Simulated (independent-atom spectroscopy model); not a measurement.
## X-ray reflectivity of TaN / InP

Calculated: specular X-ray reflectivity by Parratt recursion with Névot-Croce roughness and Henke factors; no beam divergence or background; θ is the grazing angle of incidence, not 2θ. Photon energy 8047.8 eV; layers from the top.

```csv
layer,density (g/cm³),thickness (nm),roughness of its top (nm)
TaN,13.08,5.83,0.27
InP,4.81,substrate,0.14
```

| θ (°) | log₁₀ R |
| --- | --- |
| 0.1 | -0.02 |
| 0.15 | -0.02 |
| 0.2 | -0.03 |
| 0.25 | -0.05 |
| 0.3 | -0.09 |
| 0.35 | -0.19 |
| 0.4 | -0.30 |
| 0.45 | -0.43 |
| 0.5 | -0.58 |
| 0.55 | -0.76 |
| 0.6 | -0.97 |
| 0.65 | -1.21 |
| 0.7 | -1.50 |
| 0.75 | -1.85 |
| 0.8 | -2.28 |
| 0.85 | -2.78 |
| 0.9 | -3.02 |
| 0.95 | -2.81 |
| 1 | -2.60 |
| 1.05 | -2.49 |
| 1.1 | -2.44 |
| 1.15 | -2.44 |
| 1.2 | -2.49 |
| 1.25 | -2.57 |
| 1.3 | -2.69 |
| 1.35 | -2.85 |
| 1.4 | -3.06 |
| 1.45 | -3.34 |
| 1.5 | -3.71 |
| 1.55 | -4.17 |
| 1.6 | -4.33 |
| 1.65 | -4.02 |
| 1.7 | -3.75 |
| 1.75 | -3.58 |
| 1.8 | -3.48 |
| 1.85 | -3.44 |
| 1.9 | -3.44 |
| 1.95 | -3.47 |
| 2 | -3.55 |
| 2.05 | -3.66 |

The reflectivity stays below one half from 0.45° on. Away from its ends the grid shows 2 minima deeper than 0.02 in log₁₀ R, and log₁₀ R is -3.7 at 2.05°.
